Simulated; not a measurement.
CaGaN:
Space group P4/nmm, origin choice 1 (No. 129); a = b = 3.529 Å, c = 7.477 Å, α = β = γ = 90.00°

```json
[
 {"atom": "Ga", "site": "2c", "symmetry": "4mm", "x": "0.0000", "y": "0.5000", "z": "0.0823"},
 {"atom": "Ca", "site": "2c", "symmetry": "4mm", "x": "0.5000", "y": "0.0000", "z": "0.3513"},
 {"atom": "N", "site": "2c", "symmetry": "4mm", "x": "0.0000", "y": "0.5000", "z": "0.3291"}
]
```

Relaxed at zero pressure with the unnamed program at the PBEsol level (PAW).

### Question
The volume is lowered by 6 % and shape and atoms relax at that volume. What pressure results, and how do the axes share the change?

### Answer
6.0 GPa; a -2.3 %, b -2.3 %, c -1.6 %; the energy rises by 16 meV/atom.

### Question
Give the new structure.

### Answer

Space group P4/nmm, origin choice 1 (No. 129); a = b = 3.4491 Å, c = 7.3580 Å, α = β = γ = 90.00°

```tsv
atom	site	symmetry	x	y	z
Ga	2c	4mm	0.0000	0.5000	0.0800
Ca	2c	4mm	0.5000	0.0000	0.3504
N	2c	4mm	0.0000	0.5000	0.3291
```

The phase is kept; no other phase was compared at this pressure.

The workflow started from an entry of the Crystallography Open Database (COD). Its standing as an ambient phase is unchecked. Symmetry was held in the PBEsol relaxation; its stability against distortions is not shown here.

Potentials: the later of the program's two PAW sets.
